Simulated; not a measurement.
Nb (bcc (W type), Im-3m) at seven volumes, DFT-LDA with PAW potentials, scaled uniformly. One row is withheld.

| V (Å³/atom) | P (GPa) |
|---|---|
| 15.585 | 20.85 |
| 16.098 | ? |
| 16.612 | 6.02 |
| 17.126 | 0.00 |
| 17.640 | -5.27 |
| 18.154 | -9.87 |
| 18.667 | -13.89 |

Q: Fit the shown pressures and predict the withheld one.

A: P = (3/2)B₀(x^(7/2) − x^(5/2))[1 + (3/4)(B′ − 4)(x − 1)] with x = (V₀/V)^(2/3). Least squares on the six rows gives V₀ = 17.126 Å³/atom, B₀ = 188 GPa, B′ = 3.51. At V = 16.098, x = 1.0421 and P = 12.97 GPa. The run itself gave 12.90 GPa.

Symmetry was held in the LDA relaxation. The run is not spin-polarised.

Potentials: the earlier of the program's two PAW sets. The files were generated under PBE; for other functionals the program regenerates the frozen cores, and for LDA and PBEsol the local potential too.
